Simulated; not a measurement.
Data:

SiO2:
```
SiO2
1.0
    4.23641     0.00000     0.00000
    0.00000     4.23641     0.00000
    0.00000     0.00000     2.69039
Si O
2 4
Direct
  0.00000   0.00000   0.00000
  0.50000   0.50000   0.50000
  0.30699   0.30699   0.00000
  0.80699   0.19301   0.50000
  0.19301   0.80699   0.50000
  0.69301   0.69301   0.00000
```

This is the PBE-relaxed structure.

Task: All from plane-wave PAW PBE, unless another level is named. Predict the band gap.

Result: 5.04 eV (direct).

Task: What about the electron effective mass?

Result: 0.36, 0.45, 0.45 mₑ (principal values).

Task: And the formation energy from the elements (no fitted shifts)?

Result: -2.57 eV/atom.

Task: And the hole effective mass?

Result: 1.1, 1.1, 1.9 mₑ (principal values).

Space group P4_2/mnm (rutile). This is a known high-pressure phase of the composition, computed here at zero pressure and temperature. The cell was relaxed with PBE under the symmetry of its start; whether a distortion lowers the energy is not shown. The references are the lowest solids computed at this level, not always the standard phases (solids in place of the gases).

Potentials: the later of the program's two PAW sets.
